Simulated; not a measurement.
InSb: computed property card

InSb:
```yaml
crystal:
  lattice:
    - [4.60284, 0.00000, 0.00000]
    - [-2.30142, 3.98618, 0.00000]
    - [0.00000, 0.00000, 15.09362]
  atoms:
    - { symbol: In, position: [0.66667, 0.33333, 0.99990] }
    - { symbol: Sb, position: [0.66667, 0.33333, 0.18770] }
    - { symbol: In, position: [0.00000, 0.00000, 0.25034] }
    - { symbol: Sb, position: [0.00000, 0.00000, 0.43705] }
    - { symbol: In, position: [0.33333, 0.66667, 0.49990] }
    - { symbol: Sb, position: [0.33333, 0.66667, 0.68770] }
    - { symbol: In, position: [0.00000, 0.00000, 0.75034] }
    - { symbol: Sb, position: [0.00000, 0.00000, 0.93705] }
```

Space group P6_3mc (No. 186); conventional cell a = b = 4.6028 Å, c = 15.0936 Å, α = β = 90.00°, γ = 120.00°.

Method: the unnamed program at the PBEsol level (PAW). Structure relaxed to zero pressure with the same functional. Other levels are named where they apply.

### Cell and energy

```json
{
 "volume_per_atom": "34.62 Å³",
 "density": "5.67 g/cm³",
 "Formation energy from the elements (no fitted shifts)": "-0.072 eV/atom"
}
```

### Electronic structure

```json
{
  "electronic_character": "no gap, with almost no states at the Fermi level (zero-gap or semimetallic)",
  "Density of states at the Fermi level": "0.01 states/eV per atom (mean over ±0.08 eV)",
  "HSE06 gap on the PBEsol cell": "0.42 eV (a hybrid on a coarse mesh can open a false gap in a semimetal)",
  "Gap with spin–orbit coupling": "none (metallic)"
}
```

### Mechanics

```json
{
  "Bulk modulus (Birch–Murnaghan fit)": "42.6 GPa",
  "Pressure derivative B′": "4.8"
}
```

### Phonons

```json
{
 "highest_zone_centre_frequency": "5.24 THz",
 "zone_centre_stability": "no imaginary mode at Γ"
}
```

The start of the workflow was typed in or built on a structure type; neither database checked (COD, Materials Project) lists it. It is not the phase usual at ambient conditions (space group No. 216). Symmetry was held in the PBEsol relaxation. As this level gives no gap, phonon frequencies hold no LO–TO term and depend on the k-mesh and smearing (Fermi–Dirac, 0.1 eV here). The references are the lowest solids computed at this level, not always the standard phases. Spin–orbit coupling is left out wherever it is not named.

Potentials: the earlier of the program's two PAW sets. The files were generated under PBE; for other functionals the program regenerates the frozen cores, and for LDA and PBEsol the local potential too.
